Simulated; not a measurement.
## Two states of MnO

```yaml
crystal:
  lattice:
    - [3.23529, 3.23529, 0.00000]
    - [0.00000, 3.23529, 4.11517]
    - [3.23529, 0.00000, 4.11517]
  atoms:
    - { symbol: Mn, position: [0.13075, 0.36925, 0.86925] }
    - { symbol: Mn, position: [0.63075, 0.86925, 0.36925] }
    - { symbol: Mn, position: [0.36925, 0.63075, 0.13075] }
    - { symbol: Mn, position: [0.86925, 0.13075, 0.63075] }
    - { symbol: O, position: [0.00000, 0.00000, 0.00000] }
    - { symbol: O, position: [0.50000, 0.50000, 0.50000] }
    - { symbol: O, position: [0.00000, 0.50000, 0.50000] }
    - { symbol: O, position: [0.50000, 0.00000, 0.00000] }
```

Single point with r2SCAN. Cutoff 500 eV, PAW datasets, 5×5×5 Γ-centred k mesh, fermi-dirac filling (width 0.0345 eV).

State A: Mn1 up, Mn2 down, Mn3 up, Mn4 down (collinear spin). State B: Mn1 up, Mn2 up, Mn3 up, Mn4 up (collinear spin).

Compare the two self-consistent states.

State A is lower by 167.1 meV an atom at zero smearing; in free energy at this smearing B lies +165.7 meV an atom from A.

| state | free energy (meV/atom) | largest moment in a small sphere (μB) | net moment (μB/cell) | gap on mesh (eV) | pressure (GPa) | largest force (eV/Å) |
| --- | --- | --- | --- | --- | --- | --- |
| A | 0.0 | 3.23 | 0.00 | metal | 34.7 | 1.57 |
| B | 165.7 | 3.07 | 13.92 | metal | 30.8 | 1.01 |

Origin: a known structure type with other elements, at an estimated volume, so it need not be a known compound. Caveats: semilocal functionals often miss the gap of such magnets; the k mesh is coarse if the cell is a metal; atoms or cell far from equilibrium.

Of two timed runs behind this (inputs of 8 atoms), the shorter took 2 min of wall time and the longer 2.8 min, on one thread (processor not recorded). The program was a development build.
